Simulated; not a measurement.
## SCF convergence of MnPt3 against the mixing step

Method: DFT PBEsol, scalar-relativistic, plane waves, PAW.

```xyz
4
Lattice="3.8970 0.0000 0.0000 0.0000 3.8970 0.0000 0.0000 0.0000 3.8970" Properties=species:S:1:pos:R:3 pbc="T T T"
Mn    0.0000    0.0000    0.0000
Pt    0.0000    1.9485    1.9485
Pt    1.9485    0.0000    1.9485
Pt    1.9485    1.9485    0.0000
```

- plane-wave cutoff: 420 eV
- Γ-centred k-mesh: 12×12×12
- occupation rule: Gaussian smearing, 0.1 eV
- list of starting moments (μB, in atom order): 4.11 0.16 0.16 0.16
- check for lower electronic states after the SCF: off

Each run starts from superposed atomic densities and uses the program's default quasi-Newton mixer with a history of 8 with its automatic preconditioner, at most 120 iterations and the default threshold on the density residual; only the mixing step differs.

Q: Order these values of the mixing step from fewest iterations to most.
A. 0.1
B. 1
C. 0.4
D. 0.02
E. 0.8

A: C (13 iterations), E (14 iterations), B (17 iterations), D (19 iterations), A (21 iterations).

| mixing step | iterations | converged | density residual (eV) at iterations 1, 3, 5 |
| --- | --- | --- | --- |
| 0.02 | 19 | yes | 40 4 30 |
| 0.1 | 21 | yes | 40 3.4 0.12 |
| 0.4 | 13 | yes | 40 1.4 0.08 |
| 0.8 | 14 | yes | 40 6.8 2.2 |
| 1 | 17 | yes | 40 4 16 |

Cost: 5 runs of about 2.9 core-minutes in all, on Intel Xeon Platinum 8124M (Skylake/Cascade Lake) (shared hosts).